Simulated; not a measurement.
Given:

RbH (rock salt), conventional cell a = 6.0062 Å, b = 6.0062 Å, c = 6.0062 Å, α = 90.00°, β = 90.00°, γ = 90.00°. The calculation uses the primitive cell of 2 atoms, to which meshes and values per cell refer.

The volume is varied about the relaxed value V₀ at fixed cell shape. Symmetry pins the atoms to their sites.

Calculation: r2SCAN (plane waves to 500 eV, PAW, scalar-relativistic). k mesh 10×10×10 (Γ-centred), Fermi-Dirac smearing 0.05 eV. E stands for the smeared free energy. Compression counts positive. RbH was relaxed with its symmetry unable to fall. ΔE is measured from the relaxed starting cell.

The scan covers V/V₀ from 0.840 to 1.160 in 11 points.

Task: What is the fitted pressure derivative B₀′?

Result: 3.8.

Task: What bulk modulus B₀ follows from a third-order Birch-Murnaghan fit?

Result: 12.1 GPa.

(Under strain, the slope of the energy per volume gives the stress and its curvature an elastic modulus.)
